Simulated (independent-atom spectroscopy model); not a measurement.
## X-ray reflectivity of Ga₂O₃ / SiO₂

Simulated: specular X-ray reflectivity by Parratt recursion with Névot-Croce roughness and Henke factors; no beam divergence or background; θ is the grazing angle of incidence, not 2θ. Photon energy 17479.3 eV; layers from the top.

| layer | density (g/cm³) | thickness (nm) | roughness of its top (nm) |
| --- | --- | --- | --- |
| Ga₂O₃ | 5.13 | 2.09 | 0.4 |
| SiO₂ | 2.2 | substrate | 0.7 |

| θ (°) | log₁₀ R |
| --- | --- |
| 0.1 | -0.21 |
| 0.15 | -1.29 |
| 0.2 | -1.71 |
| 0.25 | -2.01 |
| 0.3 | -2.27 |
| 0.35 | -2.51 |
| 0.4 | -2.74 |
| 0.45 | -2.97 |
| 0.5 | -3.19 |
| 0.55 | -3.43 |
| 0.6 | -3.66 |
| 0.65 | -3.90 |
| 0.7 | -4.14 |
| 0.75 | -4.38 |
| 0.8 | -4.61 |
| 0.85 | -4.82 |
| 0.9 | -5.01 |
| 0.95 | -5.17 |
| 1 | -5.31 |
| 1.05 | -5.44 |
| 1.1 | -5.56 |
| 1.15 | -5.69 |
| 1.2 | -5.82 |
| 1.25 | -5.96 |
| 1.3 | -6.10 |
| 1.35 | -6.25 |
| 1.4 | -6.41 |
| 1.45 | -6.57 |
| 1.5 | -6.73 |
| 1.55 | -6.89 |
| 1.6 | -7.05 |
| 1.65 | -7.22 |
| 1.7 | -7.38 |
| 1.75 | -7.55 |
| 1.8 | -7.72 |
| 1.85 | -7.89 |
| 1.9 | -8.06 |
| 1.95 | -8.23 |
| 2 | -8.41 |
| 2.05 | -8.58 |

The reflectivity stays below one half from 0.15° on. Away from its ends the grid shows no minima deeper than 0.02 in log₁₀ R, and log₁₀ R is -8.6 at 2.05°.
